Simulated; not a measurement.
## Formation energy of RaGe2 (ZrSi2-type structure)

Level of theory: DFT, PBE, scalar-relativistic, no spin polarisation; plane waves to 600 eV with PAW datasets, Γ-centred 8×8×8 mesh, 0.05 eV Gaussian smearing; PAW files: the program's generated set soft_2.

The start was a prototype's sites filled with these elements, not a measured cell.

The structure is orthorhombic, space group Cmcm (No. 63). The conventional cell has a = 4.127 Å, b = 22.445 Å, c = 4.050 Å, α = 90.00°, β = 90.00°, γ = 90.00°. Ra (site symmetry m2m) has 10 Ge at 3.46 to 3.91 Å as nearest neighbours. Ge (site symmetry m2m) is surrounded by 2 Ge at 2.47 Å. Ge (site symmetry m2m) is surrounded by 4 Ge at 2.89 Å. (Neighbours are counted to 15 % beyond the shortest distance.)

The elements were computed in their standard states with the same datasets, cutoff and functional (metals past bismuth relaxed, though not below 94.5 % of their measured volumes, the rest of the way estimated from pressure and bulk modulus). Absolute energies hang on the potentials; compare differences alone.

Energy of the relaxed cell (6 atoms, smearing extrapolated to zero): -47897.415 eV. Elements, in eV/atom: Ra -15358.192, Ge -4294.985.

**Question.** What is the formation energy?

**Answer.** [-47897.415 − (2 × -15358.192 + 4 × -4294.985)] / 6 = -0.18 eV/atom, or -18 kJ per mole of atoms.

The value is for 0 K, without zero-point energy. A negative value shows stability against the elements alone, not against other compounds or structures.

No spin–orbit coupling, a notable omission for heavy elements.

Wall times with 6 atoms in the input, where recorded: PBE fixed-volume relaxation (7 runs), 2.1 to 4.7 min each; PBE single point, 3.4 min. They ran on 4 threads (processor not recorded). The times give a sense of scale, and aren't a controlled comparison. The program was a development build.
